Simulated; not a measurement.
CdGaO₃ in space group P4mm (No. 99; Ga on 1b, Cd on 1a, O on 2c, O on 1b), the unnamed program at the LDA level (PAW), all energies at zero smearing, with the estimated change up to a 700 eV cutoff added, with one set of potentials and settings (totals compare only within such a set). Cell of 5 atoms (1 Ga, 1 Cd, 3 O): -13488.428 eV.

```tsv
element	reference phase	E (eV/atom)
Ga	Cmce, 4 atoms in the cell	-3706.9858
Cd	P6_3/mmc, 2 atoms in the cell	-8117.9502
O	C2/m, 4 atoms in the cell, spin-polarised	-552.6597
```

Formation energy per atom, worked out: (-13488.428 − 1×(-3706.9858) − 1×(-8117.9502) − 3×(-552.6597))/5 = -1.103 eV/atom (-106 kJ per mol of atoms), at 0 K, without zero-point energy or fitted corrections.

The start of the workflow was typed in or built on a structure type; neither database checked (COD, Materials Project) lists it. Whether it is the stable phase at ambient conditions was not checked. The LDA relaxation kept the symmetry of its start; its stability against distortions is not shown here. The compound, with an odd number of electrons per cell, was computed without spin polarisation. The references are the lowest solids computed at this level, not always the standard phases (solids in place of the gases).

Potentials: the earlier of the program's two PAW sets. The files were generated under PBE; for other functionals the program regenerates the frozen cores, and for LDA and PBEsol the local potential too.
